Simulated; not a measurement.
## A decomposition energy, worked out: Rb3Li2Br2

All numbers below come from an electronic-structure code, DFT PBE, scalar-relativistic, plane waves, PAW. Settings: cutoff 420 eV, Γ-centred meshes spaced at most about 0.3 Å⁻¹, and about 0.25 Å⁻¹ or finer for metals (2π included), Gaussian smearing. No spin polarisation.

Formation energies are uncorrected and refer to the elements' standard structures at the same level. The references include crystalline Br.

These are static total energies at zero pressure. A magnetic state wasn't ruled out in cells without spin, among them Rb3Li2Br2 I-43m. The reference form of Br is held partly by dispersion forces, which this level lacks.

A trial structure of Rb3Li2Br2 (reached from: 4-connected net, two elements alternating, guests in its cages; relaxed: space group I-43m (No. 217), a = 12.524 Å) has a formation energy of -0.685 eV/atom. At its composition the lowest mixture among the elements and 6 reference phases computed alike (others may be missing) consists of these:

```json
{"phase": "Rb (solid)", "source": "element", "ΔE_f (eV/atom)": "-0.002"}
{"phase": "Li (solid)", "source": "element", "ΔE_f (eV/atom)": "-0.004"}
{"phase": "RbBr (Fm-3m)", "source": "textbook type", "ΔE_f (eV/atom)": "-1.770"}
```

The lowest database cells of Rb (-0.002) and Li (-0.004) lie slightly below the reference, hence the non-zero entries.

**Question.** Write the balanced decomposition and find its energy per atom, per formula unit and per mole of formula units.

**Answer.** Balancing Rb, Li and Br gives Rb3Li2Br2 → Rb + 2 Li + 2 RbBr. The left side holds 7 atoms, and the products take 1/7 (Rb), 2/7 (Li) and 4/7 (RbBr) of them. The mixture therefore lies at 1/7 × (-0.002) + 2/7 × (-0.004) + 4/7 × (-1.770) = -1.013 eV/atom. The reaction energy is -1.013 − (-0.685) = -0.328 eV/atom. Times 7 atoms that is -2.296 eV per Rb3Li2Br2, and times 96.485 it is -222 kJ per mole of Rb3Li2Br2. Decomposition is downhill, so the trial structure is unstable against this mixture.
